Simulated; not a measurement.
# Clamped-ion strain scan in LiNbO3

These are results of DFT LDA, scalar-relativistic, plane waves, PAW, not measurements. The runs took a 420 eV cutoff, a Γ-centred 6×6×6 mesh and Gaussian smearing (0.05 eV). No spin polarisation. Energies are free energies at this smearing, counted from the undisturbed cell; pressure is positive in compression.

Reference structure (relaxed at this level; this form isn't the usual structure):

```
Li Nb O
1.0
     2.56203    1.47919    4.51843
    -2.56203    1.47919    4.51843
     0.00000   -2.95838    4.51843
Li Nb O
2 2 6
Direct
  0.25000 0.25000 0.25000
  0.75000 0.75000 0.75000
  0.00000 0.00000 0.00000
  0.50000 0.50000 0.50000
  0.12543 0.37457 0.75000
  0.75000 0.12543 0.37457
  0.37457 0.75000 0.12543
  0.87457 0.62543 0.25000
  0.25000 0.87457 0.62543
  0.62543 0.25000 0.87457
```

The cell is strained by ε times the Voigt pattern (0, 0, 0, 0, 0, 1) (xx, yy, zz, yz, xz, xy; engineering shear) with fractional coordinates fixed.

```tsv
ε	ΔE (meV/atom)	stress summed along the pattern (GPa, tension positive)	pressure (GPa)
-0.0600	14.5	-7.55	0.5
-0.0300	3.6	-3.77	0.2
0.0000	0.0	0.00	0.0
0.0075	0.2	0.94	0.0
0.0150	0.9	1.89	0.1
0.0225	2.0	2.83	0.1
0.0375	5.6	4.72	0.2
0.0450	8.2	5.66	0.3
0.0525	11.1	6.61	0.4
```

By symmetry 0.0600 repeats -0.0600, -0.0450 repeats 0.0450, 0.0300 repeats -0.0300, -0.0150 repeats 0.0150 in energy, with the opposite slope along the path.

Time and hardware: 9 of the runs behind this (LDA single point; inputs of 10 atoms) needed 2.7 to 6.9 s of wall time each (median 6 s), on 2 threads of Intel Xeon 6975P-C (Granite Rapids) or virtual AMD Turin (Zen 5). Launch command: `dft run input.yaml --threads 2 --pin off --max-ram 5120MiB --backend cpu --events-out ev --progress --plain --runs-dir out`. The hosts were shared, so the times are rough. The program was a development build.
